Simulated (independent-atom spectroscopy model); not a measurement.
**X-ray reflectivity of AlAs / Ta / Cu / GaP / Si**

Calculated: specular X-ray reflectivity by Parratt recursion with Névot-Croce roughness and Henke factors; no beam divergence or background; θ is the grazing angle of incidence, not 2θ. Photon energy 6930.3 eV; layers from the top.

```tsv
layer	density (g/cm³)	thickness (nm)	roughness of its top (nm)
AlAs	3.53	8.52	0.67
Ta	14.29	10.6	0.99
Cu	8.18	52.3	0.66
GaP	3.63	20.4	0.54
Si	2.33	substrate	0.77
```

(θ (°), log₁₀ R): (0.060, -0.01), (0.070, -0.01), (0.080, -0.01), (0.090, -0.01), (0.100, -0.01), (0.110, -0.01), (0.120, -0.01), (0.130, -0.01), (0.140, -0.02), (0.150, -0.02), (0.160, -0.02), (0.170, -0.02), (0.180, -0.02), (0.190, -0.02), (0.200, -0.03), (0.210, -0.03), (0.220, -0.03), (0.230, -0.03), (0.240, -0.03), (0.250, -0.04), (0.260, -0.04), (0.270, -0.04), (0.280, -0.05), (0.290, -0.05), (0.300, -0.05), (0.310, -0.06), (0.320, -0.06), (0.330, -0.07), (0.340, -0.07), (0.350, -0.08), (0.360, -0.09), (0.370, -0.10), (0.380, -0.11), (0.390, -0.12), (0.400, -0.13), (0.410, -0.15), (0.420, -0.16), (0.430, -0.18), (0.440, -0.20), (0.450, -0.23), (0.460, -0.26), (0.470, -0.29), (0.480, -0.33), (0.490, -0.34), (0.500, -0.36), (0.510, -0.40), (0.520, -0.45), (0.530, -0.45), (0.540, -0.45), (0.550, -0.48)

The reflectivity stays below one half from 0.48° on. Away from its ends the grid shows no minima deeper than 0.02 in log₁₀ R, and log₁₀ R is -0.5 at 0.55°.
